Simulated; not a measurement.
RaS, relaxed from a CuPt-type start to space group Fm-3m (read at 0.02 Å): what the numbers say

Computed with an electronic-structure code (plane waves, PAW, 600 eV cutoff): PBE, scalar-relativistic, no spin polarisation, 6×6×6 k-mesh, Gaussian smearing of 0.05 eV. The datasets are the program's generated set soft_2.

This is a trial structure: the heavier alkaline earths' oxides and chalcogenides take the rock-salt structure.

The relaxed structure (symmetry read at 0.01 Å). Symmetry: Fm-3m, No. 225, cubic system. Conventional cell: a = 6.626 Å, b = 6.626 Å, c = 6.626 Å, α = 90.00°, β = 90.00°, γ = 90.00°. Ra (site symmetry m-3m) is surrounded by 6 S at 3.31 Å. Around S (site symmetry m-3m) lie 6 Ra at 3.31 Å. (Shells end 15 % past the nearest neighbour.)

Results at this level of theory:

* Volume: 36.36 Å³/atom
* Band gap: 2.44 eV
* Smallest direct gap: 2.44 eV
* Bader charges: Ra 1.45; S -1.45 e
* Formation energy from the elements (0 K, uncorrected): -1.96 eV/atom
* Bulk modulus (Birch–Murnaghan): 38 GPa
* Pressure derivative B0′: 4.6
* Shear modulus (Hill): 22 GPa
* Young's modulus: 55 GPa
* Poisson's ratio: 0.26
* Elastically stable: yes

Q: Should it be a metal or an insulator?

A: Formal charges Ra²⁺, S²⁻ balance and leave closed shells on every ion, so a band insulator is expected, and the gap is 2.44 eV.

Bader charges against formal ones: Ra +1.45 (+2), S −1.45 (−2). The cations give up 73 % of the formal charge; Bader charges stay under formal ones because the anions' density reaches into the cations' basins.

Q: How stiff is it, in energy terms?

A: B0·V0 = 38.3 GPa × 36.36 Å³ = 8.70 eV/atom sets the scale: near the minimum ΔE ≈ ½ B0 V0 x², with x = V/V0 − 1, and a pressure of 0.4 GPa squeezes the volume by about 1 %. At the ends of the curve: x = −5.5 % predicts 13.2 meV/atom and the run gives 14.6; x = +10.0 % predicts 43.5 meV/atom and the run gives 36.5. Compression costs more and expansion less than the parabola says, since the crystal stiffens as it shrinks; B0′ measures that.

Q: Which Debye temperature follows from the elastic moduli?

A: K = 38 GPa and G = 22 GPa (Hill). With a density of 5.892 g/cm³ (mean mass 129.0 u, 36.36 Å³/atom), K = 38.4 and G = 21.71 GPa from the unrounded constants, v_l = √((K + 4G/3)/ρ) = 3380 m/s and v_t = √(G/ρ) = 1920 m/s. The mean [(1/v_l³ + 2/v_t³)/3]^(−1/3) is 2130 m/s, and θ_D = (ħ/k_B)(6π²/V)^(1/3) v_m ≈ 190 K, with V the volume an atom.

Kohn–Sham gaps of semilocal functionals lie under measured ones, often by a third or more. No spin–orbit coupling, a notable omission for heavy elements.

Wall-clock times with 2 atoms in the input, where recorded: PBE fixed-volume relaxation (7 runs), 7.4 to 10 s each; PBE single point, 25 s; PBE elastic-constant run, 32 s. They ran on 2 threads of AMD EPYC 7R43 (Zen 3). Launch command: `dft run input.yaml --threads 2 --pin off --max-ram 3072MiB --backend cpu --events-out ev --progress --plain --runs-dir out`. Each time covers all that its run computed. The hosts were shared with other jobs. The program was a development build.
